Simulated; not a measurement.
Crystals of one structure type (CsCl type), relaxed and computed with PBEsol (plane waves, PAW).

| crystal | a (Å) | ΔH_f (eV/atom) | B₀ by P(V) fit (GPa) | spin order, net moment (μB/atom) | highest Γ mode, no LO–TO term (cm⁻¹) |
|---|---|---|---|---|---|
| BP | 2.691 | 1.30 | 146 | not spin-polarised | 0 (acoustic; the optical modes are imaginary) |
| CoP | 2.767 | -0.20 | 219 | moments vanished | 128 |
| GaP | 3.162 | 0.26 | 84.9 | not spin-polarised | 121 |
| NbP | 3.079 | -0.77 | 207 | not spin-polarised | 212 |
| MoP | 2.974 | -0.48 | 255 | not spin-polarised | 214 |
| PRu | 2.915 | -0.32 | 265 | not spin-polarised | 180 |
| InP | 3.387 | 0.31 | 75.7 | not spin-polarised | 116 |
| PW | 2.986 | -0.23 | 278 | not spin-polarised | 218 |

Constructed cells (a structure type filled with these elements, in neither database checked): CoP, CsCl type; GaP, CsCl type; NbP, CsCl type; MoP, CsCl type; PRu, CsCl type; InP, CsCl type; PW, CsCl type. Typed or built starts, not in the databases checked: BP, CsCl type. The CsCl type is not the usual ambient phase of any of these compounds. Began spin-polarised and lost the moments: CoP, CsCl type. Unstable at this level: BP, CsCl type; GaP, CsCl type. All cells were relaxed under the symmetry of their starts (and spin orders); stability against distortions was not tested throughout. Named crystals with no word on spin ran without spin polarisation. Spin–orbit coupling is left out wherever it is not named.

Potentials: the earlier of the program's two PAW sets. The files were generated under PBE; for other functionals the program regenerates the frozen cores, and for LDA and PBEsol the local potential too.

Formation energies count from the lowest solids of the elements computed at the same level, not from gases.
